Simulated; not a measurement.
Ta$_{2}$SiB$_{2}$:
```cif
data_B2SiTa2
_chemical_formula_sum 'Ta2 Si1 B2'
_space_group_name_H-M_alt 'P 1'
_space_group_IT_number 1
_cell_length_a 3.13434
_cell_length_b 3.13434
_cell_length_c 6.91540
_cell_angle_alpha 90.000
_cell_angle_beta 90.000
_cell_angle_gamma 120.000
loop_
_space_group_symop_operation_xyz
  'x, y, z'
loop_
_atom_site_label
_atom_site_type_symbol
_atom_site_fract_x
_atom_site_fract_y
_atom_site_fract_z
_atom_site_occupancy
Ta1 Ta 0.33333 0.66667 0.72698 1
Ta2 Ta 0.33333 0.66667 0.27302 1
Si1 Si 0.00000 0.00000 0.00000 1
B1 B 0.00000 0.00000 0.50000 1
B2 B 0.66667 0.33333 0.50000 1
```

Relaxed with PBEsol.

Question: Which orbitals make up the states near the Fermi level in PBEsol (plane waves, PAW)?

Answer: Within 0.5 eV of the Fermi level: Ta 5d 68 %, Si 3p 20 %, B 2p 8 %. Projections are on Löwdin-orthogonalised atomic valence shells; empty p or d shells of many metals are not among them.

Question: Tabulate the density of states.

Answer: States/eV per cell of 5 atoms, in 0.25 eV bins, energy from the Fermi level.

```csv
E (eV),total,Ta 5d,B 2p,Si 3p
-7.85,1.37,0.33,0.38,0.09
-7.60,1.89,0.45,0.53,0.10
-7.35,1.71,0.38,0.48,0.08
-7.10,0.89,0.20,0.35,0.04
-6.85,1.46,0.36,0.57,0.06
-6.60,1.09,0.26,0.52,0.04
-6.35,1.12,0.27,0.59,0.04
-6.10,1.40,0.33,0.77,0.07
-5.85,1.94,0.53,0.98,0.15
-5.60,1.72,0.59,0.74,0.19
-5.35,2.70,0.86,1.35,0.23
-5.10,1.82,0.58,0.88,0.19
-4.85,1.45,0.47,0.64,0.21
-4.60,1.45,0.47,0.52,0.35
-4.35,1.39,0.47,0.43,0.39
-4.10,2.60,1.04,0.83,0.55
-3.85,5.20,2.17,1.81,0.89
-3.60,4.69,2.26,0.94,1.17
-3.35,2.67,1.62,0.35,0.53
-3.10,2.33,1.39,0.26,0.54
-2.85,1.81,1.08,0.20,0.42
-2.60,2.16,1.29,0.24,0.49
-2.35,3.49,2.08,0.39,0.75
-2.10,2.72,1.63,0.30,0.58
-1.85,1.27,0.88,0.14,0.18
-1.60,1.47,1.06,0.13,0.19
-1.35,1.23,0.92,0.09,0.14
-1.10,1.08,0.80,0.08,0.14
-0.85,1.41,1.04,0.13,0.17
-0.60,2.10,1.49,0.20,0.34
-0.35,2.13,1.44,0.17,0.45
-0.10,1.75,1.19,0.12,0.38
0.15,1.33,0.92,0.11,0.25
0.40,1.24,0.85,0.12,0.20
0.65,1.20,0.87,0.12,0.13
0.90,1.41,1.05,0.13,0.12
1.15,1.80,1.37,0.15,0.13
1.40,2.51,1.84,0.19,0.15
1.65,2.14,1.66,0.15,0.14
1.90,1.81,1.43,0.11,0.13
2.15,2.07,1.53,0.16,0.18
2.40,2.59,1.74,0.23,0.24
2.65,3.05,1.95,0.35,0.28
2.90,3.33,2.03,0.46,0.32
3.15,2.33,1.44,0.36,0.20
3.40,2.48,1.51,0.41,0.20
3.65,2.12,1.33,0.33,0.17
3.90,3.29,2.08,0.47,0.29
4.15,3.46,2.09,0.50,0.26
4.40,3.85,2.19,0.53,0.29
4.65,3.55,1.91,0.43,0.29
```

Space group P-6m2. The start of the workflow was typed in or built on a structure type; neither database checked (COD, Materials Project) lists it. Its standing as an ambient phase is unchecked. The PBEsol relaxation kept the symmetry of its start; whether a distortion lowers the energy is not shown. The run is not spin-polarised. Scalar-relativistic: spin–orbit coupling is off unless named, which matters more the heavier the elements.

Potentials: the earlier of the program's two PAW sets. The files were generated under PBE; for other functionals the program regenerates the frozen cores, and for LDA and PBEsol the local potential too.
